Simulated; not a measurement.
Nb₂CS₂:
Space group P-3m1 (No. 164); a = b = 3.2815 Å, c = 9.5094 Å, α = β = 90.00°, γ = 120.00°

| atom | site | symmetry | x | y | z |
|---|---|---|---|---|---|
| Nb | 2d | 3m. | 0.3333 | 0.6667 | 0.1253 |
| S | 2d | 3m. | 0.6667 | 0.3333 | 0.2977 |
| C | 1a | -3m. | 0.0000 | 0.0000 | 0.0000 |

Relaxed at zero pressure with the unnamed program at the PBE level (PAW).

The volume is lowered by 6 % and shape and atoms relax at that volume. What pressure results, and how do the axes share the change?

0.7 GPa; a -0.2 %, b -0.2 %, c -5.7 %; the energy rises by 2 meV/atom.

Give the new structure.


Space group P-3m1 (No. 164); a = 3.2757 Å, b = 3.2757 Å, c = 8.9706 Å, α = 90.00°, β = 90.00°, γ = 120.00°

```csv
atom,site,symmetry,x,y,z
Nb,2d,3m.,0.3333,0.6667,0.1328
S,2d,3m.,0.6667,0.3333,0.3155
C,1a,-3m.,0.0000,0.0000,0.0000
```

The phase is kept; no other phase was compared at this pressure.

The workflow started from an entry of the Crystallography Open Database (COD), which files this formula under 2 space groups. Whether it is the stable phase at ambient conditions was not checked. Symmetry was held in the PBE relaxation; whether a distortion lowers the energy is not shown. The run is not spin-polarised. A crystal of weakly bound layers computed without a dispersion correction: the cell and the soft elastic constants depend strongly on that.

Potentials: the later of the program's two PAW sets.
